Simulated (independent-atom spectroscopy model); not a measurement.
Calculated for a thin film: kinematic factor at the mean atomic weight, Rutherford cross section in the laboratory frame with L'Ecuyer screening, area = atoms × cross section. Energy loss, isotope splitting and nuclear resonances are left out, resolution is ideal, and atoms about as light as the ion give no peak. Conditions: 3 MeV ⁷Li ions, scattering angle 170°.

Question: Which composition gives this spectrum?

```csv
energy (keV),relative intensity
2115,100.0
2411,24.7
2572,48.5
```

In this model the signal per atom, relative to the largest, is 0.229 for the peak at 2115, 0.509 for the peak at 2411, 1.00 for the peak at 2572.

A. Ta₂Te₃Br₇
B. TaTeBr₉
C. Ta₂Te₂Br₉
D. TaTe₂Br₆

Answer: B. Assignments: 2115 Br, 2411 Te, 2572 Ta. Intensity over signal per atom gives Br 100.0/0.229 ≈ 440, Te 24.7/0.509 ≈ 48, Ta 48.5/1.00 ≈ 48, in the ratio 9 : 1 : 1.
